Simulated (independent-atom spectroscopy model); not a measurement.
# X-ray reflectivity of Rh / TiSi₂ / BN / Ir / SrTiO₃

Simulated: specular X-ray reflectivity by Parratt recursion with Névot-Croce roughness and Henke factors; no beam divergence or background; θ is the grazing angle of incidence, not 2θ. Photon energy 8047.8 eV; layers from the top.

```tsv
layer	density (g/cm³)	thickness (nm)	roughness of its top (nm)
Rh	12.02	5.5	0.39
TiSi₂	3.9	17.5	0.61
BN	1.93	2.67	0.79
Ir	22.22	32.8	0.49
SrTiO₃	5.12	substrate	0.98
```

(θ (°), log₁₀ R): (0.070, -0.01), (0.090, -0.01), (0.110, -0.02), (0.130, -0.02), (0.150, -0.03), (0.170, -0.03), (0.190, -0.03), (0.210, -0.04), (0.230, -0.05), (0.250, -0.05), (0.270, -0.06), (0.290, -0.08), (0.310, -0.14), (0.330, -0.26), (0.350, -0.10), (0.370, -0.11), (0.390, -0.16), (0.410, -0.37), (0.430, -1.09), (0.450, -0.17), (0.470, -0.14), (0.490, -0.16), (0.510, -0.24), (0.530, -0.48), (0.550, -1.32), (0.570, -0.51), (0.590, -0.33), (0.610, -0.36), (0.630, -0.49), (0.650, -0.75), (0.670, -1.16), (0.690, -2.50), (0.710, -1.78), (0.730, -1.35), (0.750, -1.07), (0.770, -1.05), (0.790, -1.27), (0.810, -1.51), (0.830, -1.76), (0.850, -2.13)

The reflectivity stays below one half from 0.53° on. Away from its ends the grid shows 4 minima deeper than 0.02 in log₁₀ R, and log₁₀ R is -2.1 at 0.85°. Above the critical angle this step would barely resolve the fastest fringes.
